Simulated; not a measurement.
KNbO3 (cubic perovskite)

```yaml
crystal:
  lattice:
    - [4.02662, 0.00000, 0.00000]
    - [0.00000, 4.02662, 0.00000]
    - [0.00000, 0.00000, 4.02662]
  atoms:
    - { symbol: K, position: [0.00000, 0.00000, 0.00000] }
    - { symbol: Nb, position: [0.50000, 0.50000, 0.50000] }
    - { symbol: O, position: [0.00000, 0.50000, 0.50000] }
    - { symbol: O, position: [0.50000, 0.50000, 0.00000] }
    - { symbol: O, position: [0.50000, 0.00000, 0.50000] }
```

In this cell atom 1 (K, nearest neighbour O at 2.847 Å; its periodic images, 4.0 Å or more away, move with it) is moved by s along Cartesian [110], unit vector (0.707, 0.707, 0.000); all other atoms and the cell stay fixed.

These are PBE (plane waves to 420 eV, PAW, scalar-relativistic) values and carry that method's errors. k mesh 7×7×7 (Γ-centred), Fermi-Dirac smearing 0.05 eV. The energy includes the smearing's −TS. KNbO3 is run without spin polarisation. KNbO3 was relaxed with its symmetry unable to fall. The PAW data are the program's earlier set. This is a high-temperature form of KNbO3. ΔE is measured from the undisplaced structure.

```csv
s (Å),ΔE (meV/cell)
-0.570,757
-0.456,443
-0.342,withheld
-0.228,98
-0.114,24
0.000,0
0.114,24
0.228,98
0.342,withheld
0.456,443
0.570,757
```

Question: Fit an even polynomial form (powers 2, 4) to the given rows and predict ΔE at s = 0.342.

Answer: Least squares on the 9 given rows: ΔE = (1784)·s² + (1679)·s⁴, in meV/cell with s in Å; root-mean-square residual 0.5 meV/cell. At 0.342 the fit gives 232 meV/cell; the calculation gives 233 meV/cell, so the interpolation is off by -1 (-0.4 %). The quadratic term alone would give 209 meV/cell.

(A displaced cell: forces are minus the slopes of the energy, force constants its curvatures, and phonons follow from these.)
